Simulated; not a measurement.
Total density of states per atom from PBE in a plane-wave PAW code, in 0.25 eV bins, energy from the Fermi level:

```csv
E (eV),states/eV/atom
-7.85,0.56
-7.60,0.26
-7.35,0.19
-7.10,0.16
-6.85,0.22
-6.60,0.36
-6.35,0.06
-6.10,0.05
-5.85,0.06
-5.60,0.12
-5.35,0.32
-5.10,0.54
-4.85,0.32
-4.60,0.45
-4.35,0.69
-4.10,0.81
-3.85,0.63
-3.60,0.55
-3.35,0.67
-3.10,0.50
-2.85,0.52
-2.60,0.64
-2.35,0.40
-2.10,0.83
-1.85,1.51
-1.60,0.66
-1.35,0.64
-1.10,0.18
-0.85,0.17
-0.60,0.21
-0.35,0.14
-0.10,0.16
0.15,0.18
0.40,0.20
0.65,0.27
0.90,0.35
1.15,0.24
1.40,0.25
1.65,0.42
1.90,1.08
2.15,0.56
2.40,0.62
2.65,0.56
2.90,0.69
3.15,0.62
3.40,0.79
3.65,0.91
3.90,0.71
4.15,0.99
4.40,0.79
4.65,0.63
```

Q: Which of these materials gives this?
(A) HfP4Si2, MA2Z4 (octahedral core, outer Z over the far inner Z)-type layer
(B) ScN4Si2, MA2Z4 (octahedral core, outer Z over the far inner Z)-type layer
(C) MnGe2P4, MA2Z4 (octahedral core, outer Z over the far inner Z)-type layer
(D) YGe2N4, MA2Z4 (octahedral core, outer Z over the far inner Z)-type layer

A: A, HfP4Si2, MA2Z4 (octahedral core, outer Z over the far inner Z)-type layer

Space group P-3m1 (MA2Z4 (octahedral core, outer Z over the far inner Z)-type). The layer was typed in or built on a layer type; whether it exists free-standing was not checked. Symmetry was held in the PBE relaxation; its stability against distortions is not shown here. The run is not spin-polarised. Scalar-relativistic: spin–orbit coupling is off unless named, which matters more the heavier the elements.

Potentials: the later of the program's two PAW sets.
